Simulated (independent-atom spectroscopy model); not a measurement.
Simulated: angle-resolved photoelectron peak ratio of a uniform film on a substrate, with effective attenuation lengths from TPP-2M inelastic mean free paths (nominal band gaps) corrected for elastic scattering by the single-scattering albedo, Dirac-Hartree-Slater cross sections, magic-angle geometry in the dipole approximation. Angles are from the surface normal. Film MoSe₂ (6.74 g/cm³) on Al₂O₃ (3.95 g/cm³), photon energy 1486.7 eV, peaks Mo 3p3/2 (film) and O 1s (substrate).

Attenuation lengths: 1.65 nm for the film peak in the film, 1.48 nm for the substrate peak in the film and 2.06 nm in the substrate.

Question: The model is R = R∞·[1 − exp(−d/(L_f cos θ))]/exp(−d/(L_s cos θ)), with L_f and L_s the lengths of the film and substrate peaks in the film, and R∞ = 0.3780 the ratio of the two bulk signals. How thick is the film?

| emission angle (°) | film/substrate ratio |
| --- | --- |
| 0 | 1.90 |
| 10 | 1.96 |
| 20 | 2.18 |
| 30 | 2.65 |
| 40 | 3.63 |
| 45 | 4.53 |
| 50 | 6.00 |
| 55 | 8.66 |

Answer: d = 2.7 nm. At normal emission 1 − exp(−d/L_f) = 0.805 and exp(−d/L_s) = 0.160, which gives R ≈ 1.90.
